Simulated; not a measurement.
## Profile along the Na–Se line in Na2Se (anti-fluorite)

Na₂Se (anti-fluorite)

```xyz
3
Lattice="0.0000 3.3221 3.3221 3.3221 0.0000 3.3221 3.3221 3.3221 0.0000" Properties=species:S:1:pos:R:3 pbc="T T T"
Na     1.6611     1.6611     1.6611
Na     4.9832     4.9832     4.9832
Se     0.0000     0.0000     0.0000
```

Fields along a shortest Na–Se line of a {110} plane (2.88 Å), from Na to Se, interpolated on the slice's grid (step about 0.2 Å). Computed with LDA (plane waves to 420 eV, PAW, scalar-relativistic). k mesh 9×9×9. Inside the PAW spheres the values are not all-electron values, and peaks at nuclei hang on which shells count as valence. Na2Se was relaxed with its symmetry unable to fall.

```
distance from Na (Å)  valence electron density (e/Å³)  electron localisation function
--------------------  -------------------------------  ------------------------------
0.00                                            20.71                               x
0.14                                            18.72                               x
0.29                                            13.70                               x
0.43                                             7.52                               x
0.58                                             2.60                            0.62
0.72                                             0.69                            0.43
0.86                                             0.24                            0.15
1.01                                             0.13                            0.03
1.15                                             0.11                            0.05
1.30                                             0.13                            0.27
1.44                                             0.18                            0.59
1.58                                             0.25                            0.76
1.73                                             0.37                            0.79
1.87                                             0.55                            0.80
2.02                                             0.82                            0.81
2.16                                             1.51                            0.78
2.30                                             3.61                            0.67
2.45                                             9.35                               x
2.59                                            21.48                               x
2.74                                            37.34                               x
2.88                                            45.33                               x
```

x: too close to a nucleus for the ELF to mean much.

Density on the Na–Se line (2.88 Å) at its density minimum, 1.2 Å from Na: 0.11 e/Å³. ELF at that point: 0.05. Character of the Na–Se contact (rough rule: ELF there above 0.7 covalent, below 0.2 ionic, polar between): closed-shell (ionic).
